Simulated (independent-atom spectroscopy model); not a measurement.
Angle-resolved photoemission from 2.2 nm WO₃ on Si

Model calculation of the angle-resolved photoelectron peak ratio of a uniform film on a substrate, with effective attenuation lengths from TPP-2M inelastic mean free paths (nominal band gaps) corrected for elastic scattering by the single-scattering albedo, Dirac-Hartree-Slater cross sections, magic-angle geometry in the dipole approximation. Angles are from the surface normal. Film WO₃ (6.56 g/cm³) on Si (2.33 g/cm³), photon energy 5414.7 eV, peaks W 3d5/2 (film) and Si 1s (substrate).

Attenuation lengths: 4.52 nm for the film peak in the film, 4.48 nm for the substrate peak in the film and 6.42 nm in the substrate.

The ratio is R = R∞·[1 − exp(−d/(L_f cos θ))]/exp(−d/(L_s cos θ)), with L_f and L_s the first two lengths and R∞ = 0.8921 the ratio of the bulk signals, which holds the third.

```
emission angle (°)  film/substrate ratio
                 0                 0.562
                10                 0.573
                20                 0.608
                30                 0.676
                40                 0.796
                45                 0.889
                50                  1.02
                55                  1.20
```
